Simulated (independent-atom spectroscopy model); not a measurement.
Model calculation of the angle-resolved photoelectron peak ratio of a uniform film on a substrate, with effective attenuation lengths from TPP-2M inelastic mean free paths (nominal band gaps) corrected for elastic scattering by the single-scattering albedo, Dirac-Hartree-Slater cross sections, magic-angle geometry in the dipole approximation. Angles are from the surface normal. Film W (17.61 g/cm³) on GaAs (5.32 g/cm³), photon energy 1486.7 eV, peaks W 4d5/2 (film) and Ga 2p3/2 (substrate).

Attenuation lengths: 1.34 nm for the film peak in the film, 0.617 nm for the substrate peak in the film and 0.826 nm in the substrate.

Q: The model is R = R∞·[1 − exp(−d/(L_f cos θ))]/exp(−d/(L_s cos θ)), with L_f and L_s the lengths of the film and substrate peaks in the film, and R∞ = 1.915 the ratio of the two bulk signals. How thick is the film?

| emission angle (°) | film/substrate ratio |
| --- | --- |
| 0 | 54.5 |
| 10 | 57.9 |
| 20 | 70.1 |
| 30 | 99.6 |
| 40 | 177 |
| 45 | 267 |

A: d = 2.2 nm. At normal emission 1 − exp(−d/L_f) = 0.806 and exp(−d/L_s) = 0.0283, which gives R ≈ 54.5.
